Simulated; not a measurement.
Si$_{5}$Te$_{8}$ (P-3m1), relaxed with r²SCAN (plane waves, PAW): a = b = 7.792 Å, c = 6.783 Å, α = β = 90.00°, γ = 120.00°.

* **ΔH_f (eV/atom)**: 0.12
* **B₀ by P(V) fit (GPa)**: 35.1

Task: The same phase is relaxed and computed with PBE in the same code. What are the cell and these values now?

Result: a = b = 7.815 Å, c = 6.788 Å, α = β = 90.00°, γ = 120.00°.

ΔH_f (eV/atom): 0.10
B₀ by P(V) fit (GPa): 30.7

Typed or built starts, not in the databases checked: Si5Te8, P-3m1 (Pearson symbol hP13). All cells were relaxed under the symmetry of their starts (and spin orders); stability against distortions was not tested throughout. Spin–orbit coupling is left out wherever it is not named.

Potentials: the earlier of the program's two PAW sets.

The program is a plane-wave DFT code.

Formation energies count from the lowest solids of the elements computed at the same level, not from gases.
